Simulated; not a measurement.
CaS, in the lowest among the structures calculated here: Fm-3m (No. 225), cF8, rock salt type; a = 5.633 Å, b = 5.633 Å, c = 5.633 Å, α = 90.00°, β = 90.00°, γ = 90.00°; S 4a (0.000, 0.000, 0.000); Ca 4b (0.500, 0.500, 0.500). Level of theory: PBEsol (plane waves to 420 eV, PAW, scalar-relativistic). Element references, the lowest calculated here: Ca (Fm-3m), S (Fddd).

Total energies (eV/atom, σ → 0; comparable only within this code, potentials and settings):

```
phase        E (eV/atom)
-----------  -----------
CaS (Fm-3m)    -1341.527
Ca (Fm-3m)     -1793.732
S (Fddd)        -884.892
```

Task: What is the formation energy of this Fm-3m form of CaS from the elements?

Result: E_f = -1341.527 − [1 × (-1793.732) + 1 × (-884.892)] / 2 = -2.22 eV/atom (-4.4 eV per formula unit).

Static energies, no anion corrections, no zero-point energy. Values are rounded to 0.01 eV/atom. The compounds carry no spin polarisation.
